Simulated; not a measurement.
**Question.** WO3 (ReO3 type, Pm-3m) is relaxed with DFT-LDA with PAW potentials. What lattice parameters of the conventional cell result?

**Answer.** a = 3.776 Å.

**Question.** Is it a metal or does it have a gap at this level?

**Answer.** A gap of 0.55 eV, indirect.

The first step of the workflow began from a Materials Project structure, measured or hypothetical; the Crystallography Open Database copy checked does not list it. COD files the formula under space group No. 2, 14, 62, 129, 130, 191, so this cell is another polymorph or a model. Whether it is the stable phase at ambient conditions was not checked. Symmetry was held in the LDA relaxation. At this level the phase is dynamically unstable (imaginary phonons). The run is not spin-polarised. No Hubbard U is applied. Spin–orbit coupling is left out wherever it is not named.

Potentials: the later of the program's two PAW sets.
